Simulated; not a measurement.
MgS:
```
CELL_PARAMETERS angstrom
      0.00000     2.59073     2.59073
      2.59073     0.00000     2.59073
      2.59073     2.59073     0.00000
ATOMIC_POSITIONS crystal
  Mg 0.00000 0.00000 0.00000
  S  0.50000 0.50000 0.50000
```

Cartesian axes are those of the cell as given.

Give the high-frequency dielectric tensor and the Born effective charge tensors of the independent atoms from DFPT, the unnamed program at the PBEsol level (PAW).


ε∞:
```
5.53  0.00  0.00
0.00  5.53  0.00
0.00  0.00  5.53
```
Z* of atom 1 (Mg), rows: field, columns: displacement, in e:
```
2.31  0.00  0.00
0.00  2.31  0.00
0.00  0.00  2.31
```
Z* of atom 2 (S), rows: field, columns: displacement, in e:
```
-2.31   0.00   0.00
 0.00  -2.31   0.00
 0.00   0.00  -2.31
```


Space group Fm-3m (rock salt). The cell was relaxed with PBEsol under the symmetry of its start; phonons on a q-mesh show no instability.

Potentials: the earlier of the program's two PAW sets. The files were generated under PBE; for other functionals the program regenerates the frozen cores, and for LDA and PBEsol the local potential too.
